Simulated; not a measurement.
With the unnamed program at the r²SCAN level (PAW), Nb2AlB2 in the orthorhombic phase (Cmmm; Al on 2a, Nb on 4j, B on 4i) relaxes to a = 3.145 Å, b = 11.620 Å, c = 3.311 Å. Its formation energy from the elements is -0.59 eV/atom, with no fitted shifts.

Electronic character: metallic (no gap).

The bulk modulus is 199 GPa. Bader charges are Al +0.72, Nb +0.87, B -1.23 e.

The start of the workflow was typed in or built on a structure type; neither database checked (COD, Materials Project) lists it. Its standing as an ambient phase is unchecked. The cell was relaxed with r²SCAN under the symmetry of its start; whether a distortion lowers the energy is not shown. The run is not spin-polarised. The references are the lowest solids computed at this level, not always the standard phases. Spin–orbit coupling is left out wherever it is not named.

Potentials: the earlier of the program's two PAW sets. The files were generated under PBE; for other functionals the program regenerates the frozen cores, and for LDA and PBEsol the local potential too.
